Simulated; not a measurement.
LiNbO3 in space group R-3c (No. 167; Li on 6a, Nb on 6b, O on 18e), DFT-PBEsol with PAW potentials. The conduction-band minimum lies at F, with 3 equivalent valleys. Second derivatives d²E/dk² of the lowest band at one valley (eV·Å²), along Cartesian directions:

| direction | d²E/dk² |
|---|---|
| [100] | 9.761 |
| [010] | 12.85 |
| [001] | 16.93 |
| [110] | 8.627 |
| [101] | 22.54 |
| [011] | 20.20 |

Find the principal effective masses, the density-of-states mass and the conductivity mass.

Off-diagonal terms follow from H_xy = H[110] − (H_xx + H_yy)/2, and m*/mₑ = 7.620 eV·Å² over each eigenvalue: 0.32, 0.53, 7.0. One valley's DOS mass (m₁m₂m₃)^(1/3) = 1.1, conductivity mass 3/(Σ 1/mᵢ) = 0.58 mₑ.

What effective density of states Nc follows at 300 K for parabolic valleys?

Nc = 2.509e19 × 3 × (1.1)^(3/2) ≈ 8.7e19 cm⁻³.

The workflow started from a Materials Project entry (that database holds measured and hypothetical structures alike); the Crystallography Open Database files this formula in space group No. 167, but the cells were not matched. It is not the phase usual at ambient conditions (space group No. 161). Symmetry was held in the PBEsol relaxation; its stability against distortions is not shown here. The run is not spin-polarised. Scalar-relativistic: spin–orbit coupling is off unless named, which matters more the heavier the elements.

Potentials: the earlier of the program's two PAW sets. The files were generated under PBE; for other functionals the program regenerates the frozen cores, and for LDA and PBEsol the local potential too.

Edges and masses are those of Kohn–Sham bands, whose gap is no quasiparticle gap.
